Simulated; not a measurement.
Mo₂H₂NO₂:
```
CELL_PARAMETERS angstrom
      2.79891     0.00000     0.00000
     -1.39946     2.42393     0.00000
      0.00000     0.00000    42.00000
ATOMIC_POSITIONS crystal
  H  0.33333 0.66667 0.40820
  O  0.33333 0.66667 0.43122
  Mo 0.66667 0.33333 0.46541
  N  0.00000 0.00000 0.50000
  Mo 0.33333 0.66667 0.53459
  O  0.66667 0.33333 0.56878
  H  0.66667 0.33333 0.59180
```
Free-standing layer in the xy plane with vacuum along z and no interaction between images.

Relaxed with r²SCAN+D4.

Q: All from r²SCAN+D4 in a plane-wave PAW code, unless another level is named. Give the electronic character.

A: metallic.

Q: Predict the work function.

A: 2.17 eV.

Q: Next, the gap with spin–orbit coupling?

A: none.

Space group P-3m1 (M2XT2 MXene (fcc sites)-type). The layer was typed in or built on a layer type; whether it exists free-standing was not checked. The cell was relaxed with r²SCAN+D4 under the symmetry of its start; its stability against distortions is not shown here. The workflow began spin-polarised and lost its moments. No Hubbard U is applied. Scalar-relativistic: spin–orbit coupling is off unless named, which matters more the heavier the elements.

Potentials: the later of the program's two PAW sets.
